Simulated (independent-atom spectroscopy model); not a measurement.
Simulated ion backscattering from a thin film (Rutherford cross sections with L'Ecuyer screening, mean atomic weights, no energy loss or resonances); ideal resolution, and atoms about as light as the ion give no peak. Conditions: 3 MeV ⁷Li ions, scattering angle 165°.

Problem. Which composition gives this spectrum?

```csv
energy (keV),relative intensity
471,1.3
2122,8.9
2522,30.8
2629,100.0
```

In this model the signal per atom, relative to the largest, is 0.00626 for the peak at 471, 0.178 for the peak at 2122, 0.615 for the peak at 2522, 1.00 for the peak at 2629.

A. TbBi₂BrO₄
B. Tb₂Bi₂BrO₂
C. Tb₂Bi₂BrO₅
D. Tb₂Bi₂BrO₄

Solution. A. Assignments: 471 O, 2122 Br, 2522 Tb, 2629 Bi. Intensity over signal per atom gives O 1.3/0.00626 ≈ 200, Br 8.9/0.178 ≈ 50, Tb 30.8/0.615 ≈ 50, Bi 100.0/1.00 ≈ 100, in the ratio 4 : 1 : 1 : 2.
